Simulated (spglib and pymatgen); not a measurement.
# MgS structure problem

This cell was written in a non-standard basis with a shifted origin.

```xyz
2
Lattice="-2.3446 -0.8950 -4.5643 -1.0008 -0.2520 3.5356 -5.3461 0.8739 -3.3694" Properties=species:S:1:pos:R:3 pbc="T T T"
Mg    -6.4575     0.3624    -3.1092
S     -7.6298    -0.0851    -5.3914
```

What is the symmetry of this crystal? Give space group, standard cell and sites.

Cubic, point group m-3m, Pearson symbol cF8, rock salt structure; the primitive cell holds 2 atoms. Sites, in one of the equivalent choices of origin:

Space group Fm-3m (No. 225); a = 5.2088 Å, b = 5.2088 Å, c = 5.2088 Å, α = 90.00°, β = 90.00°, γ = 90.00°

```csv
atom,site,symmetry,x,y,z
Mg,4a,m-3m,0.0000,0.0000,0.0000
S,4b,m-3m,0.5000,0.5000,0.5000
```

The structure is the DFT-relaxed one (GGA, GGA+U or r2SCAN) of Materials Project entry mp-1315. By spglib and pymatgen, symprec 0.01 Å.
